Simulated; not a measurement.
Given:

Ta₂C:
```cif
data_CTa2
_chemical_formula_sum 'Ta2 C1'
_space_group_name_H-M_alt 'P 1'
_space_group_IT_number 1
_cell_length_a 3.12144
_cell_length_b 3.12144
_cell_length_c 4.96238
_cell_angle_alpha 90.000
_cell_angle_beta 90.000
_cell_angle_gamma 120.000
loop_
_space_group_symop_operation_xyz
  'x, y, z'
loop_
_atom_site_label
_atom_site_type_symbol
_atom_site_fract_x
_atom_site_fract_y
_atom_site_fract_z
_atom_site_occupancy
Ta1 Ta 0.33333 0.66667 0.25293 1
Ta2 Ta 0.66667 0.33333 0.74707 1
C1 C 0.00000 0.00000 0.00000 1
```

This is the PBE-relaxed structure.

Task: All from PBE in a plane-wave PAW code, unless another level is named. Estimate the electronic character.

Result: metallic (no gap).

Task: And the formation energy from the elements (no fitted shifts)?

Result: -0.62 eV/atom.

Task: Give the density of states at the Fermi level.

Result: 0.20 states/eV per atom (mean over ±0.08 eV).

Space group P-3m1. The first step of the workflow began from a Materials Project structure, measured or hypothetical; the Crystallography Open Database files this formula in space group No. 164, but the cells were not matched. Whether it is the stable phase at ambient conditions was not checked. The PBE relaxation kept the symmetry of its start; whether a distortion lowers the energy is not shown. The run is not spin-polarised. The references are the lowest solids computed at this level, not always the standard phases. Scalar-relativistic: spin–orbit coupling is off unless named, which matters more the heavier the elements.

Potentials: the later of the program's two PAW sets.
